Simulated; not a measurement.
From formation energies to a reaction energy: BiF

Level of theory: DFT PBE, scalar-relativistic, plane waves, PAW. All cells share a 420 eV cutoff and Γ-centred k meshes spaced at most about 0.3 Å⁻¹ (about 0.25 or finer for metals, 2π included). No spin polarisation.

The zero of energy is the elements' standard structures at the same level (F₂ as a molecule); no fitted shifts are applied.

These are static total energies at zero pressure. Spin–orbit coupling, which can matter for Bi, is left out.

A trial structure of BiF (reached from: close-packed anion layers stacked ABCB; relaxed: space group P6_3/mmc (No. 194), a = 5.085 Å, c = 8.144 Å) has a formation energy of -1.122 eV/atom. At its composition the lowest mixture among the elements and 2 reference phases computed alike (others may be missing) consists of these:

```json
{"phase": "Bi (solid)", "source": "element", "ΔE_f (eV/atom)": "0.000"}
{"phase": "BiF3 (Pnma)", "source": "Materials Project", "ΔE_f (eV/atom)": "-2.420"}
```

**Question.** Write the balanced decomposition and find its energy per atom, per formula unit and per mole of formula units.

**Answer.** Balancing Bi and F gives 3 BiF → 2 Bi + BiF3. The left side holds 6 atoms, and the products take 2/6 (Bi) and 4/6 (BiF3) of them. The mixture therefore lies at 2/6 × (0.000) + 4/6 × (-2.420) = -1.613 eV/atom. The reaction energy is -1.613 − (-1.122) = -0.491 eV/atom. Times 2 atoms that is -0.982 eV per BiF, and times 96.485 it is -95 kJ per mole of BiF. Decomposition is downhill, so the trial structure is unstable against this mixture.
